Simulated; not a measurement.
Input:

ReC:
```
ReC
1.0
    0.00000     2.15551     2.15551
    2.15551     0.00000     2.15551
    2.15551     2.15551     0.00000
Re C
1 1
Cartesian
  0.00000   0.00000   0.00000
  2.15551   2.15551   2.15551
```

This is the PBEsol-relaxed structure.

Problem. All from PBEsol (plane waves, PAW), unless another level is named. Estimate the bulk modulus (Birch–Murnaghan fit).

Solution. 397 GPa.

Problem. Give the highest zone-centre frequency.

Solution. 217 cm⁻¹.

Problem. And the elastic constants (relaxed ions, GPa)?

Solution. C11 = 685, C12 = 254, C44 = -75.0.

Space group Fm-3m (rock salt). The start of the workflow was typed in or built on a structure type; neither database checked (COD, Materials Project) lists it. Whether it is the stable phase at ambient conditions was not checked. The PBEsol relaxation kept the symmetry of its start. At this level the phase is mechanically unstable. The run is not spin-polarised. Its formation energy is positive at this level, so the cell may be metastable or incomplete. As this level gives no gap, shear constants depend on the k-mesh and smearing (Fermi–Dirac, 0.1 eV here). As this level gives no gap, phonon frequencies hold no LO–TO term and depend on the k-mesh and smearing (Fermi–Dirac, 0.1 eV here). On the denser mesh and wider smearing of the elastic run this cell carries a stress of 0.4 GPa. Spin–orbit coupling is left out wherever it is not named.

Potentials: the earlier of the program's two PAW sets. The files were generated under PBE; for other functionals the program regenerates the frozen cores, and for LDA and PBEsol the local potential too.
